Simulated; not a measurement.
CaF2:
```
CaF2
1.0
    5.92739     0.00000     0.00000
    0.00000     3.56292     0.00000
    0.00000     0.00000     6.97163
Ca F
4 8
Cartesian
  1.47692   0.89073   6.19722
  4.45047   2.67219   0.77441
  1.48678   2.67219   2.71141
  4.44062   0.89073   4.26022
  2.83865   0.89073   1.14723
  3.08875   2.67219   5.82440
  0.12505   2.67219   4.63304
  5.80234   0.89073   2.33858
  3.80948   2.67219   2.97065
  2.11791   0.89073   4.00097
  5.08161   0.89073   6.45646
  0.84579   2.67219   0.51516
```

Relaxed with r²SCAN.

Task: Decompose the optical modes at the zone centre into irreducible representations, and say which are infrared and Raman allowed.

Result: Point group mmm: Γ_opt = 6Ag + 3Au + 3B1g + 5B1u + 6B2g + 2B2u + 3B3g + 5B3u. Infrared: B1u, B2u, B3u. Raman: Ag, B1g, B2g, B3g.

Task: Assign frequencies (DFPT, plane-wave PAW r²SCAN; without the LO–TO term).

Result: Au 89, B1u 117, B3u 135, B3g 136, Ag 137, B1g 156, B2u 205, Au 206, B2g 208, Ag 215, B1g 218, Ag 221, B3g 238, B1u 242, Ag 246, B3u 247, B1u 260, B2g 267, B3u 291, B2g 292, Au 307, B3u 312, B2g 322, B2u 325, Ag 347, B3g 353, B1u 356, Ag 356, B2g 356, B1g 359, B1u 371, B2g 399, B3u 426 cm⁻¹.

Subscripts of B labels follow the axes of the standard setting.

Space group Pnma. The first step of the workflow began from a Materials Project structure, measured or hypothetical; the Crystallography Open Database copy checked does not list it. It is not the phase usual at ambient conditions (space group No. 225). Symmetry was held in the r²SCAN relaxation; of distortions, only those at the zone centre were tested.

Potentials: the later of the program's two PAW sets.
